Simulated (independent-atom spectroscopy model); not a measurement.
# X-ray reflectivity of MoS₂ / MoSe₂ / InP

Model calculation of the specular X-ray reflectivity by Parratt recursion with Névot-Croce roughness and Henke factors; no beam divergence or background; θ is the grazing angle of incidence, not 2θ. Photon energy 8047.8 eV; layers from the top.

| layer | density (g/cm³) | thickness (nm) | roughness of its top (nm) |
| --- | --- | --- | --- |
| MoS₂ | 4.64 | 1.72 | 0.46 |
| MoSe₂ | 5.99 | 2.43 | 0.53 |
| InP | 4.81 | substrate | 0.81 |

| θ (°) | log₁₀ R |
| --- | --- |
| 0.1 | -0.02 |
| 0.15 | -0.03 |
| 0.2 | -0.04 |
| 0.25 | -0.08 |
| 0.3 | -0.28 |
| 0.35 | -0.84 |
| 0.4 | -1.19 |
| 0.45 | -1.46 |
| 0.5 | -1.69 |
| 0.55 | -1.91 |
| 0.6 | -2.11 |
| 0.65 | -2.31 |
| 0.7 | -2.51 |
| 0.75 | -2.71 |
| 0.8 | -2.90 |
| 0.85 | -3.10 |
| 0.9 | -3.29 |
| 0.95 | -3.48 |
| 1 | -3.64 |
| 1.05 | -3.79 |
| 1.1 | -3.91 |
| 1.15 | -4.01 |
| 1.2 | -4.08 |
| 1.25 | -4.15 |
| 1.3 | -4.20 |
| 1.35 | -4.26 |
| 1.4 | -4.32 |
| 1.45 | -4.38 |
| 1.5 | -4.44 |
| 1.55 | -4.52 |
| 1.6 | -4.59 |
| 1.65 | -4.67 |
| 1.7 | -4.75 |
| 1.75 | -4.83 |
| 1.8 | -4.91 |
| 1.85 | -4.99 |
| 1.9 | -5.07 |
| 1.95 | -5.14 |
| 2 | -5.21 |
| 2.05 | -5.28 |
| 2.1 | -5.35 |
| 2.15 | -5.42 |
| 2.2 | -5.48 |
| 2.25 | -5.55 |
| 2.3 | -5.62 |
| 2.35 | -5.69 |
| 2.4 | -5.77 |
| 2.45 | -5.84 |
| 2.5 | -5.92 |
| 2.55 | -6.00 |
| 2.6 | -6.08 |
| 2.65 | -6.17 |
| 2.7 | -6.26 |
| 2.75 | -6.35 |
| 2.8 | -6.44 |
| 2.85 | -6.53 |
| 2.9 | -6.62 |
| 2.95 | -6.72 |
| 3 | -6.81 |
| 3.05 | -6.91 |

The reflectivity stays below one half from 0.35° on. Away from its ends the grid shows no minima deeper than 0.02 in log₁₀ R, and log₁₀ R is -6.9 at 3.05°.
